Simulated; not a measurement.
## Ga₂SnO₃ and its competing phases

Computed with DFT PBE, scalar-relativistic, plane waves, PAW. Settings: cutoff 420 eV, Γ-centred meshes spaced at most about 0.3 Å⁻¹, and about 0.25 Å⁻¹ or finer for metals (2π included), Gaussian smearing. No spin polarisation.

The zero of energy is the elements' standard structures at the same level (O₂ as a molecule); no fitted shifts are applied. The references include grey tin.

All energies are static (0 K, no zero-point motion).

The competitors are the elements and 10 reference phases of this chemical system (from databases or known types, among them Ga2O, Ga2O3, Ga3Sn, GaO, GaSn3, Sn2O, Sn3O, Sn3O4), relaxed at the same level; other known phases may be missing.

The candidate was reached from: Zr2Al3Zn type (R-3m).

```cif
data_structure
_symmetry_space_group_name_H-M 'R-3m:H'
_symmetry_Int_Tables_number 166
_cell_length_a 5.9421
_cell_length_b 5.9421
_cell_length_c 8.4690
_cell_angle_alpha 90.000
_cell_angle_beta 90.000
_cell_angle_gamma 120.000
_cell_volume 258.96
loop_
_atom_site_label
_atom_site_type_symbol
_atom_site_symmetry_multiplicity
_atom_site_Wyckoff_symbol
_atom_site_fract_x
_atom_site_fract_y
_atom_site_fract_z
_atom_site_occupancy
Ga1 Ga 6 c 0.33333 0.66667 0.32705 1
Sn1 Sn 3 a 0.00000 0.00000 0.00000 1
O1 O 9 d 0.83333 0.16667 0.16667 1
```

Problem. Into what would it decompose?

Solution. Its formation energy is -0.848 eV/atom. The lowest competing mixture at this composition is this:

| phase | space group | source | share of atoms | ΔE_f (eV/atom) |
| --- | --- | --- | --- | --- |
| Sn | - | element | 0.1667 | 0.000 |
| Ga2O3 | C2/m (No. 12) | Materials Project | 0.8333 | -1.823 |

The mixture lies at -1.519 eV/atom, and the candidate lies 0.67 eV/atom above it. The candidate matches no cell in the subsets of the Crystallography Open Database and the Materials Project at hand. The margin is far too high for a likely synthesis.
